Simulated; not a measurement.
Pt (fcc (Cu type), Fm-3m), a = 3.918 Å, b = 3.918 Å, c = 3.918 Å, α = 90.00°, β = 90.00°, γ = 90.00°; the cell used has 1 atom.

Relaxed with the unnamed program at the PBEsol level (PAW). Indices refer to the conventional cell of Fm-3m, a = 3.918 Å, b = 3.918 Å, c = 3.918 Å, α = 90.00°, β = 90.00°, γ = 90.00°.

Simulate the powder diffraction pattern (Mo Kα, λ = 0.71073 Å; lines above 1 %) up to 2θ = 45°.

Simulated powder pattern, Mo Kα, λ = 0.71073 Å (kinematic, ideal powder, no thermal factors, no anomalous dispersion; the 30 strongest lines at most, above 1 %, up to 2θ = 45°):

```json
[
 {"2θ (°)": "18.08", "d (Å)": "2.262", "I/Imax (%)": "100", "hkl": "(111)"},
 {"2θ (°)": "20.90", "d (Å)": "1.959", "I/Imax (%)": "51", "hkl": "(200)"},
 {"2θ (°)": "29.73", "d (Å)": "1.385", "I/Imax (%)": "38", "hkl": "(220)"},
 {"2θ (°)": "35.01", "d (Å)": "1.181", "I/Imax (%)": "45", "hkl": "(311)"},
 {"2θ (°)": "36.63", "d (Å)": "1.131", "I/Imax (%)": "13", "hkl": "(222)"},
 {"2θ (°)": "42.55", "d (Å)": "0.979", "I/Imax (%)": "6.1", "hkl": "(400)"}
]
```

The cell was relaxed with PBEsol under the symmetry of its start. The run is not spin-polarised. Spin–orbit coupling is left out wherever it is not named.

Potentials: the earlier of the program's two PAW sets. The files were generated under PBE; for other functionals the program regenerates the frozen cores, and for LDA and PBEsol the local potential too.
